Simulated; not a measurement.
# How far is this Ga₂O₃ from the hull?

Computed with DFT PBE, scalar-relativistic, plane waves, PAW. All cells share a 420 eV cutoff and Γ-centred k meshes spaced at most about 0.3 Å⁻¹ (2π included). No spin polarisation.

The zero of energy is the elements' standard structures at the same level (O₂ as a molecule); no fitted shifts are applied.

These are static total energies at zero pressure. Weakly bound directions are ill-defined at this level, which has no dispersion term (P-6m2), and this can change margins and order among such cells.

The competitors are the elements and 2 reference phases of this chemical system (from databases or known types: Ga2O, Ga2O3), relaxed at the same level; other known phases may be missing.

The candidate was reached from: random cell.

```yaml
crystal:
  lattice:
    - [3.13136, 0.00000, 0.00000]
    - [-1.56568, 2.71184, 0.00000]
    - [0.00000, 0.00000, 9.02303]
  atoms:
    - { symbol: Ga, position: [0.00000, 0.00000, 0.80515] }
    - { symbol: Ga, position: [0.00000, 0.00000, 0.19485] }
    - { symbol: O, position: [0.33333, 0.66667, 0.73250] }
    - { symbol: O, position: [0.33333, 0.66667, 0.26750] }
    - { symbol: O, position: [0.00000, 0.00000, 0.00000] }
```

Task: Is it stable, and against what?

Result: Not the lowest form: another structure of the same formula lies lower. Its formation energy is -1.615 eV/atom. The lowest competing phase at this composition is this:

```tsv
phase	space group	source	share of atoms	ΔE_f (eV/atom)
Ga2O3	C2/m (No. 12)	Materials Project	1.0000	-1.823
```

The candidate lies 0.21 eV/atom above this phase. The candidate matches no cell in the subsets of the Crystallography Open Database and the Materials Project at hand. The margin is far too high for a likely synthesis.
